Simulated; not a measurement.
NaYS2:
```yaml
crystal:
  lattice:
    - [1.96790, 1.13617, 6.58525]
    - [-1.96790, 1.13617, 6.58525]
    - [0.00000, -2.27233, 6.58525]
  atoms:
    - { symbol: Na, position: [0.00000, 0.00000, 0.00000] }
    - { symbol: Y, position: [0.50000, 0.50000, 0.50000] }
    - { symbol: S, position: [0.24259, 0.24259, 0.24259] }
    - { symbol: S, position: [0.75741, 0.75741, 0.75741] }
```

Tensor components refer to the Cartesian frame of this cell.

Task: Give the high-frequency dielectric tensor and the Born effective charge tensors of the independent atoms from DFPT, DFT-PBEsol with PAW potentials.

Result: 
ε∞:
```
5.85  0.00  0.00
0.00  5.85  0.00
0.00  0.00  4.44
```
Z* of atom 1 (Na), rows: field, columns: displacement, in e:
```
1.06  0.00  0.00
0.00  1.06  0.00
0.00  0.00  1.64
```
Z* of atom 2 (Y), rows: field, columns: displacement, in e:
```
4.24  0.00  0.00
0.00  4.24  0.00
0.00  0.00  1.95
```
Z* of atom 3 (S), rows: field, columns: displacement, in e:
```
-2.65   0.00   0.00
 0.00  -2.65   0.00
 0.00   0.00  -1.79
```

Static charges for comparison (Bader): Na1 +0.85, Y2 +1.91, S3 -1.38 e. Born charges measure polarisation by displacement and can exceed these by far.

Space group R-3m. The workflow started from a Materials Project entry (that database holds measured and hypothetical structures alike); the Crystallography Open Database files this formula in space group No. 166, but the cells were not matched. Its standing as an ambient phase is unchecked. The cell was relaxed with PBEsol under the symmetry of its start; whether a distortion lowers the energy is not shown. The run is not spin-polarised. Spin–orbit coupling is left out wherever it is not named.

Potentials: the later of the program's two PAW sets.
